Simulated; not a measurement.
# SrZn2As2: computed property card

SrZn2As2:
```yaml
crystal:
  lattice:
    - [4.21424, 0.00000, 0.00000]
    - [-2.10712, 3.64964, 0.00000]
    - [0.00000, 0.00000, 7.27101]
  atoms:
    - { symbol: Sr, position: [0.00000, 0.00000, 0.00000] }
    - { symbol: Zn, position: [0.66667, 0.33333, 0.37141] }
    - { symbol: Zn, position: [0.33333, 0.66667, 0.62859] }
    - { symbol: As, position: [0.66667, 0.33333, 0.72781] }
    - { symbol: As, position: [0.33333, 0.66667, 0.27219] }
```

Space group P-3m1 (No. 164); conventional cell a = b = 4.2142 Å, c = 7.2710 Å, α = β = 90.00°, γ = 120.00°.

Method: the unnamed program at the r²SCAN level (PAW). The cell and atoms are relaxed at this level. Other levels are named where they apply.

### Cell and energy

- Volume per atom = 22.37 Å³
- Density = 5.47 g/cm³

### Electronic structure

- Band gap = 0.72 eV (smallest direct gap 0.72 eV)
- Valence-band maximum = at Γ
- Conduction-band minimum = on the Γ–A line, 19 % of the way from Γ (2 equivalent valleys)
- Electron effective mass = 0.11, 0.11, 4.2 mₑ (principal values)
- Electron effective mass with spin–orbit coupling = 0.11, 0.11, 4.1 mₑ (principal values)
- Hole effective mass, band 1 of 2 at the edge = 0.45 along x, 0.56 along z (mₑ)
- Hole effective mass, band 2 of 2 at the edge = 0.073 along x, 0.56 along z (mₑ)
- Hole effective mass with spin–orbit coupling = 0.12, 0.12, 0.54 mₑ (principal values)
- HSE06 gap on the r²SCAN cell = 1.16 eV
- Gap with spin–orbit coupling = 0.63 eV

### Mechanics

- Bulk modulus (Birch–Murnaghan fit): 61.5 GPa
- Pressure derivative B′: 4.3

### Charges

* **Bader charges**: Sr +1.43, Zn +0.56, As -1.27 e

The workflow started from a Materials Project entry (that database holds measured and hypothetical structures alike); the Crystallography Open Database copy checked does not list it. Whether it is the stable phase at ambient conditions was not checked. Symmetry was held in the r²SCAN relaxation; whether a distortion lowers the energy is not shown. Scalar-relativistic: spin–orbit coupling is off unless named, which matters more the heavier the elements.

Potentials: the later of the program's two PAW sets.
